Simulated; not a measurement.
Starting cell, SiO$_{2}$ (space group Fd-3m):

```
CELL_PARAMETERS angstrom
      0.00000     3.70063     3.70063
      3.70063     0.00000     3.70063
      3.70063     3.70063     0.00000
ATOMIC_POSITIONS crystal
  Si 0.75000 0.75000 0.75000
  Si 0.50000 0.50000 0.50000
  O  0.62500 0.62500 0.12500
  O  0.62500 0.12500 0.62500
  O  0.62500 0.62500 0.62500
  O  0.12500 0.62500 0.62500
```

Scan: atom 5 (O, nearest neighbour Si at 1.602 Å; its periodic images, 5.2 Å or more away, move with it) is displaced along Cartesian z, direction (0.000, 0.000, 1.000) in Cartesian axes, by s. The other atoms stay.

The numbers are results of r2SCAN (plane waves to 500 eV, PAW, scalar-relativistic), not measurements. k mesh 6×6×6 (Γ-centred), Fermi-Dirac smearing 0.05 eV. E stands for the smeared free energy. SiO2 was relaxed with its symmetry unable to fall. This is a high-temperature form of SiO2. The zero of ΔE is the undisplaced structure.

```csv
s (Å),ΔE (meV/cell)
-0.480,2688
-0.384,1775
-0.288,1019
-0.192,459
-0.096,116
0.000,0
0.096,116
0.192,459
0.288,1019
0.384,1775
0.480,2688
```

Problem. What force constant k = d²E/ds² at s = 0 does the table give?

Solution. 25 eV/Å². It is the second difference of the nearest points, corrected with the next pair.

Problem. With k = 25.15 eV/Å² from the forces, is the well harmonic out to s = 0.480 Å?

Solution. ½ks² = 2897 meV/cell against the computed 2688 meV/cell, so the well is softer than harmonic there.

(A displaced cell: forces are minus the slopes of the energy, force constants its curvatures, and phonons follow from these.)
